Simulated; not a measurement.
NiSO4:
```
NiSO4
1.0
    3.92370     2.58050     0.00000
   -3.92370     2.58050     0.00000
    0.00000     0.00000     6.29695
Ni S O
2 2 8
Cartesian
  0.00000   0.00000   0.00000
  0.00000   0.00000   3.14847
  1.16677   2.58050   4.72271
 -1.16677   2.58050   1.57424
 -0.27516   1.36235   1.57424
  0.27516   3.79864   4.72271
  0.27516   1.36235   4.72271
 -0.27516   3.79864   1.57424
 -1.95327   2.58050   2.79880
  1.95327   2.58050   3.49814
  1.95327   2.58050   5.94728
 -1.95327   2.58050   0.34967
```
The run is spin-polarised; directions of the spins, atom by atom: ↑ ↓ 0 0 0 0 0 0 0 0 0 0.

Relaxed with r²SCAN. Special points in fractions of this cell's reciprocal vectors: Γ (0.000, 0.000, 0.000); C (0.358, 0.358, 0.000); C2 (-0.358, 0.642, 0.000); Y2 (-0.500, 0.500, 0.000); M2 (-0.500, 0.500, 0.500); D (-0.358, 0.642, 0.500); D2 (0.358, 0.358, 0.500); A (0.000, 0.000, 0.500); L2 (0.000, 0.500, 0.500); V2 (0.000, 0.500, 0.000).

Task: List the band energies nearest the valence-band maximum at these points for DFT-r²SCAN with PAW potentials.

Result: In eV from the valence-band maximum; about four levels below and three above (degenerate sets whole), none deeper than 8.9 eV; points with the same levels are listed once.

```json
[
 {"k": "Γ ↑", "below": "-0.75 -0.71 -0.44 -0.29", "above": "3.05 3.18 5.27"},
 {"k": "C ↑", "below": "-0.61 -0.45 -0.27 -0.14", "above": "2.95 3.28 7.25"},
 {"k": "Y2 ↑", "below": "-0.59 -0.48 -0.23 0.00", "above": "3.20 3.24 6.48"},
 {"k": "M2 ↑", "below": "-0.62 -0.40 -0.35 -0.10", "above": "3.14 3.19 7.29"},
 {"k": "D ↑", "below": "-0.68 -0.45 -0.29 -0.13", "above": "2.91 3.30 7.90"},
 {"k": "A ↑", "below": "-0.78 -0.62 -0.43 -0.38", "above": "3.02 3.12 6.48"},
 {"k": "L2 ↑", "below": "-0.63 -0.41 -0.41 -0.24", "above": "2.74 3.30 8.13"},
 {"k": "V2 ↑", "below": "-0.94 -0.47 -0.28 -0.16", "above": "2.81 3.33 7.82"}
]
```

Space group Cmcm. The workflow started from a Materials Project entry (that database holds measured and hypothetical structures alike); the Crystallography Open Database files this formula in space group No. 63, but the cells were not matched. Its standing as an ambient phase is unchecked. Symmetry was held in the r²SCAN relaxation, as lowered by the spin order; its stability against distortions is not shown here. Spin order of the final state: antiferromagnetic, chosen from 2 collinear starts compared on coarse meshes (ties went to the first, and starts can fall back to one state), not a proven ground state. Other orbital occupations within this spin state were not tried. No Hubbard U is applied. Point labels and valley counts follow the cell and symmetry of the run, lower than the named group.

Potentials: the later of the program's two PAW sets.
